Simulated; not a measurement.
AgI:
```yaml
crystal:
  lattice:
    - [4.65097, 0.00000, 0.00000]
    - [-2.32549, 4.02786, 0.00000]
    - [0.00000, 0.00000, 7.59617]
  atoms:
    - { symbol: Ag, position: [0.33333, 0.66667, 0.00237] }
    - { symbol: Ag, position: [0.66667, 0.33333, 0.50237] }
    - { symbol: I, position: [0.33333, 0.66667, 0.37753] }
    - { symbol: I, position: [0.66667, 0.33333, 0.87753] }
```

DFT-r²SCAN with PAW potentials gives a gap of 1.86 eV without spin–orbit coupling, maximum at Γ, minimum at Γ.

Question: What happens when spin–orbit coupling is switched on?

Answer: The gap shrinks by 0.21 eV, to 1.65 eV; maximum at Γ, minimum at Γ.

Question: Give the electron effective mass with spin–orbit coupling.

Answer: 0.19, 0.20, 0.20 mₑ (principal values).

Question: Give the hole effective mass with spin–orbit coupling.

Answer: 0.33, 0.33, 1.4 mₑ (principal values).

Space group P6_3mc (wurtzite). The cell was relaxed with r²SCAN under the symmetry of its start; of distortions, only those at the zone centre were tested. The run is not spin-polarised.

Potentials: the later of the program's two PAW sets.
